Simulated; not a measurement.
A run. Input:

Input:
```yaml
crystal:
  lattice:
    - [0.0, 2.7528747106, 2.7528747106]
    - [2.7528747106, 0.0, 2.7528747106]
    - [2.7528747106, 2.7528747106, 0.0]
  atoms:
    - { symbol: P, position: [0.0, 0.0, 0.0] }
    - { symbol: Ir, position: [0.25, 0.25, 0.25] }
    - { symbol: Ir, position: [0.75, 0.75, 0.75] }
kpoints:
  mp_grid: { grid: [13, 13, 13] }
  band_path:
    path:
      - [[0.0, 0.0, 0.0], [0.5, 0.0, 0.5], [0.625, 0.25, 0.625]]  # Γ-X-U
      - [[0.375, 0.375, 0.75], [0.0, 0.0, 0.0], [0.5, 0.5, 0.5], [0.5, 0.25, 0.75], [0.5, 0.0, 0.5]]  # K-Γ-L-W-X
    npoints: 18
basis: { xc_grid: 2 }
hamiltonian:
  xc: lda
  pseudopotentials: { kind: paw }
scf:
  n_extra_bands: 8
  convergence: { dr2_threshold: 0.0000000001 }
  occupations: { method: gaussian, width: 0.05 }
checkpoint: { write: metal.run }
output:
  forces: true
  stress: true
  eigenvalues: true
  cutoff_correction: 700 eV
  dos:
    e_range: [-15.0, 12.0]
    de: 0.05
    nscf_kmesh: { grid: [20, 20, 20] }
    projected: { site_lists: { cell: [Ir, P] } }
```

Output (shortened):

```
Pseudopotential: P, paw, valence charge 5
Pseudopotential: Ir, paw, valence charge 17
Functional definition: SPW92
Crystal: 3 atoms, lattice volume = 41.724 Å³
Basis set: ecut = 420 eV, 869 PW (Γ), exchange–correlation on 54×54×54 points (8 copies of the dense FFT grid, shifted against one another)
Bands: 28, of which v1, the nominal top of the filled ones, is band 20 counted from 1 (19 counted from 0)
Symmetry: 48 space group operations
Space group: Fm-3m (ITA 225), of the structure as read, at distance tolerance 3.5e-5 Å
k-points: 84 of 2197
SCF iter   1: F=—  HF=-24054.082272 eV  |F-HF|=—  |Δ(HF+E_count)|=         —  Δρ=6.57e-3  dr2=9.42e-3  ethr=1.77e-3  ⟨swp⟩=6.0  Hψ=10771  notcnv=0  defer=46
preconditioner: auto → none
SCF iter   2: F=—  HF=-24054.081063 eV  |F-HF|=—  |Δ(HF+E_count)|=   1.21e-3  Δρ=2.88e-3  dr2=9.02e-4  ethr=2.42e-5  ⟨swp⟩=2.3  Hψ=3889  notcnv=0  defer=66
SCF iter   3: F=—  HF=-24054.081015 eV  |F-HF|=—  |Δ(HF+E_count)|=   4.78e-5  Δρ=7.03e-4  dr2=8.68e-5  ethr=2.31e-6  ⟨swp⟩=1.0  Hψ=2144  notcnv=0  defer=66
SCF iter   4: F=—  HF=-24054.081005 eV  |F-HF|=—  |Δ(HF+E_count)|=   1.01e-5  Δρ=6.64e-5  dr2=1.87e-6  ethr=2.22e-7  ⟨swp⟩=2.3  Hψ=2984  notcnv=0  defer=66
SCF iter   5: F=—  HF=-24054.081006 eV  |F-HF|=—  |Δ(HF+E_count)|=   4.61e-7  Δρ=4.80e-6  dr2=2.79e-9  ethr=4.80e-9  ⟨swp⟩=2.1  Hψ=2983  notcnv=0  defer=66
SCF iter   6: F=-24054.081006 eV  HF=-24054.081006 eV  |F-HF|=2.91e-11  |Δ(HF+E_count)|=   1.20e-9  Δρ=6.83e-7  dr2=4.88e-11  ethr=1.00e-12  ⟨swp⟩=10.0  Hψ=11445  notcnv=0
SCF 1 converged in 6 iterations: F = -24054.081006 eV  dr2 = 4.88e-11
NSCF: frozen V_eff on 110 k-points
NSCF: frozen V_eff on 256 k-points
SCF converged after 6 iterations
Free energy (F): -24054.081006 eV
Harris-Foulkes:  -24054.081006 eV  (|F-HF|=2.91e-11)
Internal energy: -24054.080435 eV  (E = F + TS)
E sigma→0 (E₀):  -24054.080720 eV
Entropy (-TS):   -0.000570 eV (-0.190 meV/atom)
Estimated correction to a cutoff of 700 eV: -0.005266 eV
Fermi energy:    20.829360 eV
--- Per-component energies (eV) ---
  E_band       = -257.227822
  E_kinetic    = 1333.703787
  E_local      = -2848.573663  (includes V_loc(G=0)·N_el)
  E_nonlocal   = 193.155840
  E_hartree    = 1109.255351
  E_xc         = -599.145209
  E_vxc        = -667.390461  (∫ρ·V_xc dr)
  E_paw        = -18447.855912  (= ΣΔE_a)
  E_vpaw       = -486.633937  (= ΣTr[D̂ρ^β])
  E_aug_tail   = 0.000099  (compensation charges beyond the density's cutoff)
  E_ewald      = -4795.561283
  E_core_change = 0.940556  (= ΣΔE_core)
  E_smearing   = -0.000570  (= −TS)
  E_closure    = 0.000000  (closes the sum)
  Σ components = -24054.081006   (vs F -24054.081006, Δ=0.00e0)
  [band-id]    e_kinetic+e_local+e_nonlocal+2·e_hartree+e_vxc+e_vpaw+e_augmentation_tail = -257.227632   (vs E_band -257.227822, Δ=1.89e-4)
--- Forces (eV/Å), atoms counted from 1 ---
  atom   1  P      0.00000000     0.00000000     0.00000000
  atom   2  Ir     0.00000000     0.00000000     0.00000000
  atom   3  Ir     0.00000000     0.00000000     0.00000000
  max |Σ_I F_I| component: 3.70e-17 eV/Å
--- Stress (GPa, compression-positive) ---
       -0.012880       0.000000       0.000000
        0.000000      -0.012880       0.000000
        0.000000       0.000000      -0.012880
  P = ⅓ Tr σ = -0.0129 GPa (-0.129 kbar)
--- Band table (eV; the first three rows and the last of 84) ---
  k-point 0: bands = ["-71.4583", "-71.4024", "-28.4657", "-28.4657", "-28.4657", "-28.1650", "-28.1650", "-28.1650", "6.2158", "13.0965", "13.0965", "13.0965", "14.7218", "14.7218", "20.2809", "20.2809", "20.2809", "21.2074", "22.4926", "22.4926", "25.3091", …
  k-point 1: bands = ["-71.4574", "-71.4032", "-28.4621", "-28.4616", "-28.4616", "-28.1703", "-28.1696", "-28.1696", "6.2944", "13.0639", "13.1486", "13.1486", "14.7900", "14.7900", "20.1099", "20.1747", "20.1747", "21.4067", "22.1557", "22.1557", "24.6730", …
  k-point 2: bands = ["-71.4550", "-71.4056", "-28.4514", "-28.4494", "-28.4494", "-28.1857", "-28.1831", "-28.1831", "6.5199", "12.9877", "13.2999", "13.2999", "14.9936", "14.9936", "19.6599", "19.8637", "19.8637", "21.4112", "21.4112", "21.9526", "23.2854", …
  k-point 83: bands = ["-71.4316", "-71.4288", "-28.5337", "-28.5269", "-28.3446", "-28.3001", "-28.1192", "-28.1155", "8.2943", "12.9466", "13.3571", "15.1009", "16.3002", "16.4622", "16.6439", "18.1649", "18.3088", "18.9670", "19.4901", "19.8016", …
```

Cost: very roughly 12 core-seconds on shared cores.

The first step of the workflow began from a Materials Project structure, measured or hypothetical; the Crystallography Open Database files this formula in space group No. 225, but the cells were not matched. Whether it is the stable phase at ambient conditions was not checked. The cell was relaxed with LDA under the symmetry of its start; of distortions, only those at the zone centre were tested. The run is not spin-polarised. Scalar-relativistic: spin–orbit coupling is off unless named, which matters more the heavier the elements.

Potentials: the later of the program's two PAW sets.

The program is a plane-wave DFT code.
